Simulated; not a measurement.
**Calculated ¹⁴N nuclear quadrupole resonance for Ba₃MoN₃**

Cell: a computed structure from the Materials Project (it need not be an observed phase).

```yaml
crystal:
  lattice:
    - [8.50236, 0.00000, 0.00000]
    - [-4.25118, 7.36326, 0.00000]
    - [0.00000, 0.00000, 5.63470]
  atoms:
    - { symbol: Ba, position: [0.91115, 0.64130, 0.25000] }
    - { symbol: Ba, position: [0.73014, 0.08885, 0.25000] }
    - { symbol: Ba, position: [0.35870, 0.26986, 0.25000] }
    - { symbol: Ba, position: [0.08885, 0.35870, 0.75000] }
    - { symbol: Ba, position: [0.26986, 0.91115, 0.75000] }
    - { symbol: Ba, position: [0.64130, 0.73014, 0.75000] }
    - { symbol: Mo, position: [0.66667, 0.33333, 0.75000] }
    - { symbol: Mo, position: [0.33333, 0.66667, 0.25000] }
    - { symbol: N, position: [0.87451, 0.56177, 0.75000] }
    - { symbol: N, position: [0.68726, 0.12549, 0.75000] }
    - { symbol: N, position: [0.43823, 0.31274, 0.75000] }
    - { symbol: N, position: [0.12549, 0.43823, 0.25000] }
    - { symbol: N, position: [0.31274, 0.87451, 0.25000] }
    - { symbol: N, position: [0.56177, 0.68726, 0.25000] }
```

Atom numbers follow the list; atoms alike are taken as one site, whose name carries the number of the first.

All values are calculated (DFT, r2SCAN, plane waves and PAW, scalar-relativistic, collinear spin, 500 eV cutoff, Γ-centred 4×4×5 k-points, Fermi–Dirac smearing 0.02 eV), not measured. Start moments as typed (μB): 2 on each Mo, none on the rest.

¹⁴N: I = 1, Q = 20.44 mb (year-2017 value). Static lattice, zero field.

Task: The simulated lines lie at 0.626, 1.39, 2.01 MHz. What are |C_Q|, η and |V_zz| at N?

Result: For I = 1 the lines are ν± = (3/4)|C_Q|(1 ± η/3) and ν₀ = |C_Q|η/2. Here |C_Q| = 2.26 MHz, η = 0.55 and |V_zz| = 4.58 × 10²¹ V/m². The calculation gives V_zz positive; the lines don't show the sign. The site has 1 Mo at 1.86 Å; also 5 Ba at 2.88–3.18 Å.

The largest force is 0.6 eV/Å, so the atoms aren't at the calculated equilibrium and relaxing them would move these values. The program didn't check the stability of this electronic state in full, so a lower one may lie near. Without spin–orbit coupling (the program notes it for Mo) the gradients can shift by some per cent, and by up to a factor of two, as the program warns. With a gap of 0.4 eV on this mesh, the gradients can still move by some per cent as the k-mesh gets denser. The start moments die out, and the run ends without spin.

The run behind this (14 atoms in its input) needed 4.2 min of wall time on one thread of Arm Neoverse V2, with a peak memory of 1.8 GiB. The command was `dft run input.yaml --threads 1 --pin off --max-ram 3072MiB --backend cpu --events-out ev --progress --plain --runs-dir out`. The host was shared with other jobs. The program was a development build.
